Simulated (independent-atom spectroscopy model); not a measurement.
## X-ray reflectivity of SnO₂ / In₂O₃ / GaAs

Calculated: specular X-ray reflectivity by Parratt recursion with Névot-Croce roughness and Henke factors; no beam divergence or background; θ is the grazing angle of incidence, not 2θ. Photon energy 8047.8 eV; layers from the top.

```
layer  density (g/cm³)  thickness (nm)  roughness of its top (nm)
 SnO₂             5.95            7.27                       0.64
In₂O₃              6.5            4.27                       0.46
 GaAs             5.32       substrate                       0.69
```

(θ (°), log₁₀ R): (0.100, -0.02), (0.150, -0.04), (0.200, -0.06), (0.250, -0.08), (0.300, -0.16), (0.350, -0.53), (0.400, -0.97), (0.450, -1.55), (0.500, -2.09), (0.550, -2.14), (0.600, -2.08), (0.650, -2.13), (0.700, -2.30), (0.750, -2.57), (0.800, -2.93), (0.850, -3.26), (0.900, -3.35), (0.950, -3.31), (1.000, -3.33), (1.050, -3.43), (1.100, -3.62), (1.150, -3.84), (1.200, -4.00), (1.250, -4.03), (1.300, -4.03), (1.350, -4.07), (1.400, -4.19), (1.450, -4.41), (1.500, -4.72), (1.550, -5.05), (1.600, -5.14), (1.650, -5.02), (1.700, -4.93), (1.750, -4.94), (1.800, -5.03), (1.850, -5.20), (1.900, -5.43), (1.950, -5.67), (2.000, -5.85), (2.050, -5.95)

The reflectivity stays below one half from 0.35° on. Away from its ends the grid shows 3 minima deeper than 0.02 in log₁₀ R, and log₁₀ R is -5.9 at 2.05°.
